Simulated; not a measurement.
Relaxed-ion elastic tensor of CaSnF₆ in space group R-3 (No. 148; Ca on 3a, Sn on 3b, F on 18f) in GPa (Voigt order), the unnamed program at the LDA level (PAW); density 3.84 g/cm³, 14.74 Å³ per atom.

|  | 1 | 2 | 3 | 4 | 5 | 6 |
|---|---|---|---|---|---|---|
| 1 | 22.8 | -6.8 | 14.8 | -13.2 | 6.8 | 0.0 |
| 2 | -6.8 | 22.8 | 14.8 | 13.2 | -6.8 | 0.0 |
| 3 | 14.8 | 14.8 | 49.1 | 0.0 | 0.0 | 0.0 |
| 4 | -13.2 | 13.2 | 0.0 | 29.2 | 0.0 | -6.8 |
| 5 | 6.8 | -6.8 | 0.0 | 0.0 | 29.2 | -13.2 |
| 6 | 0.0 | 0.0 | 0.0 | -6.8 | -13.2 | 14.8 |

Is the crystal mechanically stable?

Yes: the smallest eigenvalue of C is 5.5 GPa.

Work out the Voigt, Reuss and Hill averages.

K_V = 15.6, K_R = 6.3, K_H = 10.9; G_V = 19.4, G_R = 7.3, G_H = 13.3 GPa.

Give Young's modulus, Poisson's ratio, Pugh's ratio and the universal anisotropy index.

E = 9KG/(3K + G) = 28.4 GPa; ν = 0.07; K/G = 0.82 (brittle by the Pugh limit of 1.75); A_U = 5G_V/G_R + K_V/K_R − 6 = 9.83.

Estimate the sound speeds and the Debye temperature.

v_l = √((K + 4G/3)/ρ) = 2730 m/s, v_t = √(G/ρ) = 1860 m/s, mean 2030 m/s; Θ = (h/k)(3n/4πV)^(1/3) v_m = 247 K.

Solve the Christoffel equation for the three sound speeds along x, y, z.

Eigenvalues of C_ijkl n_j n_l equal ρv². In km/s, slowest first: x 1.26, 2.36, 3.19; y 1.52, 2.11, 3.25; z 2.76, 2.76, 3.58.

How much does each axis shrink under pressure?

Linear compressibilities β_i = Σ_j S_ij (j = 1 to 3): x 99, y 99, z -39 per TPa.

The first step of the workflow began from a Materials Project structure, measured or hypothetical; the Crystallography Open Database copy checked does not list it. Whether it is the stable phase at ambient conditions was not checked. The cell was relaxed with LDA under the symmetry of its start; phonons on a q-mesh show no instability. Scalar-relativistic: spin–orbit coupling is off unless named, which matters more the heavier the elements.

Potentials: the later of the program's two PAW sets.
